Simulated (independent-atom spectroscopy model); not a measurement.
## BiSBr: microprobe k-ratios

Material: BiSBr, density 6.835 g/cm³ (from a cell in the Crystallography Open Database). k-ratios are calculated against notional pure-element standards by Monte Carlo with 8000 tracks; absorption is included, secondary fluorescence is not, and H to Be give no line.

Input settings:

```yaml
task: "epma"
elements: ["Bi", "S", "Br"]
counts: [1, 1, 1]
density: 6.835   # g/cm^3
beam_energy: 5.0   # keV
take_off_angle: 40   # deg
```

Beam 5 keV at normal incidence, take-off angle 40°.

| line | mass share (%) | k-ratio | k / mass fraction | escaping fraction | mean depth (nm) |
| --- | --- | --- | --- | --- | --- |
| Bi Mα | 65.1 | 0.549 | 0.84 | 0.96 | 36 |
| S Kα | 10.0 | 0.146 | 1.46 | 0.95 | 37 |
| Br Lα | 24.9 | 0.272 | 1.09 | 0.91 | 44 |

Run: 0.17 s of CPU time on 1 thread of Intel(R) Xeon(R) Processor @ 2.60GHz (shared host), peak memory 0.87 GiB. The time includes the standards where they had not yet been cached.
